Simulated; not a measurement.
Polymorphs of GeTe, each relaxed with HSE06 in a plane-wave PAW code:

A: rock salt (Fm-3m)
a = 5.973 Å, b = 5.973 Å, c = 5.973 Å, α = 90.00°, β = 90.00°, γ = 90.00°

```
atom  site  symmetry       x       y       z
----  ----  --------  ------  ------  ------
Te      4a      m-3m  0.0000  0.0000  0.0000
Ge      4b      m-3m  0.5000  0.5000  0.5000
```

B: R3m
a = 4.1775 Å, b = 4.1775 Å, c = 11.0094 Å, α = 90.00°, β = 90.00°, γ = 120.00°

| atom | site | symmetry | x | y | z |
|---|---|---|---|---|---|
| Ge | 3a | 3m | 0.0000 | 0.0000 | 0.7681 |
| Te | 3a | 3m | 0.0000 | 0.0000 | 0.2319 |

Question: Rank these by energy per atom at 0 K (lowest first), as HSE06 gives it.

Answer: B (+0 meV/atom), A (+42 meV/atom)

Question: Give each one's gap.

Answer: A 0.49 eV; B 0.75 eV.

Not the usual ambient phase: A. All cells were relaxed under the symmetry of their starts (and spin orders); stability against distortions was not tested throughout. Scalar-relativistic: spin–orbit coupling is off unless named, which matters more the heavier the elements.

Potentials: the later of the program's two PAW sets.
